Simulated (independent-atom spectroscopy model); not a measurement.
k-ratios are calculated against notional pure-element standards by Monte Carlo with 8000 tracks; absorption is included, secondary fluorescence is not, and H to Be give no line.

Q: At 15 keV and take-off angle 40° a compound of density 4.96 g/cm³ gives the k-ratios La Lα 0.280, Zn Kα 0.463, P Kα 0.168. It holds only these elements. What is its simplest formula?

A: The composition follows by iterating the matrix correction: LaZn₃P₃, with mass fractions La 32.5 %, Zn 45.8 %, P 21.7 %. The matrix corrections, mass fraction over k-ratio, are La 1.16, Zn 0.99, P 1.29; the escaping fractions of the generated X-rays are La 0.94, Zn 0.98, P 0.63.

Run: 0.73 s of CPU time on 1 thread of Intel(R) Xeon(R) Processor @ 2.60GHz (shared host), peak memory 0.87 GiB. The time includes the standards where they had not yet been cached.
